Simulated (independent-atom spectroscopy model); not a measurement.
Calculated thin-foil intensities (RBEB ionisation, xraylib yields and rates) for an ideal detector. Only a fixed set of main lines is modelled (Kα, Kβ; from Sc Lℓ, Lη, Lα, Lβ1-4,6,15, Lγ1-3; from Gd Mα and Mβ, which are rough), and Siegbahn partners within 80 eV are merged at their weighted mean. Lines under 0.5 % are left out. Conditions: 60 keV beam, spectrum up to 20 keV.

Problem. Every element of the compound shows at least one peak. Which elements are present, and in what ratio?

```csv
energy (keV),relative intensity
0.525,100.0
1.709,52.0
1.766,16.2
3.954,1.9
4.121,0.94
4.331,0.59
4.465,48.2
4.649,24.1
4.827,21.2
4.897,8.3
5.042,10.5
5.062,1.6
5.143,2.5
5.157,7.6
5.384,3.9
5.531,3.4
5.792,1.8
5.804,1.9
6.069,0.95
7.173,0.99
8.140,21.4
9.213,1.6
9.343,8.7
9.488,2.0
9.651,3.8
10.895,1.6
11.251,0.92
```

In this model the signal per atom, relative to the largest, is 0.321 for the peak at 0.525, 1.00 for the peak at 1.709, 0.463 for the peak at 4.465, 0.464 for the peak at 4.649.

Solution. Ba₂LaTaO₆. Assignments: 0.525 O Kα1,2, 1.709 Ta Mα1,2, 1.766 Ta Mβ, 3.954 Ba Lℓ, 4.121 La Lℓ, 4.331 Ba Lη, 4.465 Ba Lα1,2, 4.649 La Lα1,2, 4.827 Ba Lβ1, 4.897 Ba Lβ3,4, 5.042 La Lβ1, 5.062 La Lβ4, 5.143 La Lβ3, 5.157 Ba Lβ2,15, 5.384 La Lβ2,15, 5.531 Ba Lγ1, 5.792 La Lγ1, 5.804 Ba Lγ2,3, 6.069 La Lγ2,3, 7.173 Ta Lℓ, 8.140 Ta Lα1,2, 9.213 Ta Lβ4, 9.343 Ta Lβ1, 9.488 Ta Lβ3, 9.651 Ta Lβ2,15, 10.895 Ta Lγ1, 11.251 Ta Lγ2,3. Intensity over signal per atom gives O 100.0/0.321 ≈ 310, Ta 52.0/1.00 ≈ 52, Ba 48.2/0.463 ≈ 100, La 24.1/0.464 ≈ 52, in the ratio 6 : 1 : 2 : 1.
